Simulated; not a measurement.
TaO$_{2}$, in the lowest among the structures calculated here: P4₂/mnm (No. 136), tP6, rutile type; a = 4.9498 Å, b = 4.9498 Å, c = 2.8521 Å, α = 90.00°, β = 90.00°, γ = 90.00°; Ta 2b (0.000, 0.000, 0.500); O 4f (0.213, 0.213, 0.000). These are PBEsol (plane waves to 420 eV, PAW, scalar-relativistic) values and carry that method's errors. Element references, the lowest calculated here: Ta (Im-3m), O (C2/m, ferromagnetic, forced by one molecule a cell; α-O2 is antiferromagnetic); gases are represented by their molecular solids.

Question: What is the computed formation energy of this P4₂/mnm form of TaO2 from the elements (PBEsol)?

Answer: -2.65 eV/atom.

Static energies, no anion corrections, no zero-point energy. Values are rounded to 0.01 eV/atom. Spin-orbit coupling is missing from these energies, which matters for elements this heavy. The compounds carry no spin polarisation. No Hubbard U is applied.
